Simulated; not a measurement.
**RaF2 (CdCl2-type structure): a workflow**

Method: PBE, scalar-relativistic; no spin polarisation; PAW, 600 eV, 6×6×6 k-mesh, Gaussian smearing of 0.05 eV; PAW files: the program's generated set soft_2.

The start was a prototype's sites filled with these elements. The Crystallography Open Database lists the compound in space group Fm-3m, so this is a trial structure.

The start:

```xyz
3
Lattice="2.1103 1.2184 6.3803 -2.1103 1.2184 6.3803 0.0000 -2.4368 6.3803" Properties=species:S:1:pos:R:3 pbc="T T T"
Ra    0.0000    0.0000    0.0000
F     0.0000    0.0000    4.8235
F     0.0000    0.0000   14.3173
```

The runs in order:

```tsv
run	level	k-mesh	kind	V (Å³/atom)	P (GPa)	E − E(final) (meV/atom)	gap on the mesh (eV)
1	PBE	6×6×6	fixed cell	32.81	-4.3	–	4.83
2	PBE	6×6×6	shape and atoms relaxed, volume fixed	32.81	-0.5	–	5.14
3	PBE	6×6×6	shape and atoms relaxed, volume fixed	32.68	-0.5	–	5.15
4	PBE	6×6×6	shape and atoms relaxed, volume fixed	31.04	-0.7	–	5.18
5	PBE	6×6×6	shape and atoms relaxed, volume fixed	29.49	-1.2	–	5.20
6	PBE	6×6×6	shape and atoms relaxed, volume fixed	28.02	-2.8	–	5.18
7	PBE	6×6×6	shape and atoms relaxed, volume fixed	28.02	-2.8	11.1	5.18
8	PBE	6×6×6	shape and atoms relaxed, volume fixed	27.50	-4.0	0.0	5.19
```

At this volume the pressure is -4.0 GPa, so the search was stopped short, and this level's equilibrium lies at a smaller volume.

The final structure (symmetry read at 0.01 Å). Symmetry: R-3m, No. 166, trigonal system. Conventional cell: a = 4.602 Å, b = 4.602 Å, c = 13.493 Å, α = 90.00°, β = 90.00°, γ = 120.00°. Around Ra (site symmetry -3m) lie 6 F at 2.82 Å. F (site symmetry 3m) is surrounded by 3 Ra at 2.82 Å. (Shells end 15 % past the nearest neighbour.)

| atom | site | symmetry | x | y | z |
| --- | --- | --- | --- | --- | --- |
| Ra | 3a | -3m | 0.0000 | 0.0000 | 0.0000 |
| F | 6c | 3m | 0.3333 | 0.6667 | 0.9295 |

- At the final geometry the gap, band path included, is 5.19 eV.
- The runs in the table took roughly 11 core-minutes.

**What lies behind the numbers.**

Formal charges Ra²⁺, F⁻ balance and leave closed shells on every ion, so a band insulator is expected, and the gap is 5.19 eV.

Within 0.6 eV of the edges the projected states are 97 % F 2p at the top of the valence band and 87 % Ra 7s at the bottom of the conduction band. Crossing the gap moves an electron from the anion's filled p shell to the metal's empty orbitals, as in ionic insulators.

Bader charges against formal ones: Ra +1.74 (+2), F −0.87 (−1). The cations give up 87 % of the formal charge; Bader charges stay under formal ones because the anions' density reaches into the cations' basins, though a share this high marks a strongly ionic bond.

Kohn–Sham gaps of semilocal functionals lie under measured ones, often by a third or more. These numbers lack spin–orbit coupling.
